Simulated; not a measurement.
Input:

CsGeI₃:
```yaml
crystal:
  lattice:
    - [4.21774, 2.43511, 3.58894]
    - [-4.21774, 2.43511, 3.58894]
    - [0.00000, -4.87022, 3.58894]
  atoms:
    - { symbol: I, position: [0.50603, 0.99734, 0.50603] }
    - { symbol: I, position: [0.50603, 0.50603, 0.99734] }
    - { symbol: I, position: [0.99734, 0.50603, 0.50603] }
    - { symbol: Cs, position: [0.00991, 0.00991, 0.00991] }
    - { symbol: Ge, position: [0.54271, 0.54271, 0.54271] }
```

This is the r²SCAN-relaxed structure.

All from the unnamed program at the r²SCAN level (PAW), unless another level is named. Give the Bader charges.

I -0.52, Cs +0.87, Ge +0.71 e.

Space group R3m. The workflow started from an entry of the Crystallography Open Database (COD, 293 K). Its standing as an ambient phase is unchecked. The cell was relaxed with r²SCAN under the symmetry of its start; its stability against distortions is not shown here. Spin–orbit coupling is left out wherever it is not named.

Potentials: the later of the program's two PAW sets.
